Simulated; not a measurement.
The relaxed structure here is a generated cell of PtSe2: the first start was made by placing the elements on the sites of a structure type, and the end was not matched to a known phase here, so it may be hypothetical. Known forms of PtSe2 include space group No. 164.

One stationary structure of PtSe2. Space group Fm-3m (No. 225), AFLOW prototype AB2_cF12_225_a_c (C1, as in CaF2). The numbers are results of PBE (plane waves to 420 eV, PAW, scalar-relativistic), not measurements.

```cif
data_Pt4Se8
_chemical_formula_sum 'Pt4 Se8'
_space_group_name_H-M_alt 'Fm-3m'
_space_group_IT_number 225
_space_group_name_Hall '-F 4 2 3'
_cell_length_a 6.29120
_cell_length_b 6.29120
_cell_length_c 6.29120
_cell_angle_alpha 90.000
_cell_angle_beta 90.000
_cell_angle_gamma 90.000
loop_
_atom_site_label
_atom_site_type_symbol
_atom_site_symmetry_multiplicity
_atom_site_Wyckoff_symbol
_atom_site_fract_x
_atom_site_fract_y
_atom_site_fract_z
_atom_site_occupancy
Pt1 Pt 4 a 0.00000 0.00000 0.00000 1
Se1 Se 8 c 0.25000 0.25000 0.25000 1
```
(The calculation used a cell of 3 atoms; values per cell refer to that cell.)

```yaml
volume_per_atom: 20.75 Å³
band_gap: no gap (metallic)
Density of states at the Fermi level: about 1.3 states/eV/atom (0.05 eV Fermi–Dirac broadening, 13×13×13 k-mesh)
shortest_distances: Pt–Se 2.72 Å; Se–Se 3.15 Å
k-mesh: 13×13×13
```

Band energies at high-symmetry points (eV from the Fermi level; labels of this space group; no spin-orbit coupling), from −5 eV up to 1.2 eV:

| point | energies |
|---|---|
| Γ | -3.86 -3.86 -1.32 -1.32 -1.32 0.05 0.05 0.05 |
| X | -4.61 -4.61 -3.80 -3.53 -2.68 0.43 |
| U | -4.92 -4.38 -3.47 -3.28 -2.18 -0.81 0.68 0.85 |
| K | -4.92 -4.38 -3.47 -3.28 -2.18 -0.81 0.68 0.85 |
| L | -3.74 -3.74 -3.73 -3.73 -3.72 -2.52 0.18 0.18 |
| W | -4.95 -4.95 -4.59 -3.59 -2.96 -1.55 -1.55 0.06 |

No spin polarisation in the result. A magnetic state may lie lower.

The run could not lower the symmetry of its start; a shaken copy of this end point relaxes with PBE to C2/m (No. 12) at a tolerance of 0.01 Å, P-3m1 (No. 164) at 0.1 Å, 0.49 eV/atom lower.
